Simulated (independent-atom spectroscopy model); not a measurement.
X-ray reflectivity of Ag / Be / CaF₂ / Rh / SiC

Calculated: specular X-ray reflectivity by Parratt recursion with Névot-Croce roughness and Henke factors; no beam divergence or background; θ is the grazing angle of incidence, not 2θ. Photon energy 8047.8 eV; layers from the top.

```
layer  density (g/cm³)  thickness (nm)  roughness of its top (nm)
   Ag            10.29            4.34                       0.59
   Be             1.79            9.16                       0.12
 CaF₂             2.92            12.1                       0.18
   Rh            11.55            21.1                       0.56
  SiC             3.21       substrate                       0.35
```

```csv
θ (°),log₁₀ R
0.07,-0.02
0.09,-0.02
0.11,-0.02
0.13,-0.03
0.15,-0.04
0.17,-0.04
0.19,-0.05
0.21,-0.07
0.23,-0.09
0.25,-0.18
0.27,-0.70
0.29,-0.08
0.31,-0.09
0.33,-0.12
0.35,-0.22
0.37,-0.97
0.39,-0.25
0.41,-0.12
0.43,-0.14
0.45,-0.23
0.47,-0.52
0.49,-1.72
0.51,-1.34
0.53,-1.00
0.55,-0.62
0.57,-0.59
0.59,-0.82
0.61,-1.13
0.63,-1.17
0.65,-1.36
0.67,-2.00
0.69,-1.49
0.71,-1.12
0.73,-1.10
0.75,-1.31
0.77,-1.58
0.79,-1.61
0.81,-1.69
0.83,-2.16
0.85,-4.10
0.87,-2.17
0.89,-1.86
0.91,-1.94
0.93,-2.31
0.95,-2.73
0.97,-2.61
0.99,-2.62
1.01,-2.97
1.03,-3.06
1.05,-2.69
```

The reflectivity stays below one half from 0.47° on. Away from its ends the grid shows 7 minima deeper than 0.02 in log₁₀ R, and log₁₀ R is -2.7 at 1.05°.
